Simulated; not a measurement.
The relaxed structure here is a generated cell of K: the first start was made by a random draw of sites in a space group, and the end was not matched to a known phase here, so it may be hypothetical. Known forms of K include space group No. 229.

One stationary structure of K. All values below come from r2SCAN (plane waves to 500 eV, PAW, scalar-relativistic).

```cif
data_K2
_chemical_formula_sum 'K2'
_space_group_name_H-M_alt 'P 1'
_space_group_IT_number 1
_cell_length_a 4.75364
_cell_length_b 4.75364
_cell_length_c 7.84600
_cell_angle_alpha 90.000
_cell_angle_beta 90.000
_cell_angle_gamma 120.000
loop_
_space_group_symop_operation_xyz
  'x, y, z'
loop_
_atom_site_label
_atom_site_type_symbol
_atom_site_fract_x
_atom_site_fract_y
_atom_site_fract_z
_atom_site_occupancy
K1 K 0.33333 0.66667 0.75000 1
K2 K 0.66667 0.33333 0.25000 1
```

**Question.** Determine the symmetry and give the standard cell with its independent sites.

**Answer.** Space group P6₃/mmc (No. 194); a = 4.754 Å, b = 4.754 Å, c = 7.846 Å, α = 90.00°, β = 90.00°, γ = 120.00°

```json
[
 {"atom": "K", "site": "2d", "symmetry": "-6m2", "x": "0.6667", "y": "0.3333", "z": "0.2500"}
]
```

This is the hcp (Mg type).

| Property | Value |
|---|---|
| Volume per atom | 76.77 Å³ |
| Band gap | zero (metallic) |

No spin polarisation in the result.

The run could not lose the symmetry of its start: the end is stationary, and may be a saddle point rather than a minimum.

All atoms sit on sites fixed by symmetry, so only the cell could relax.
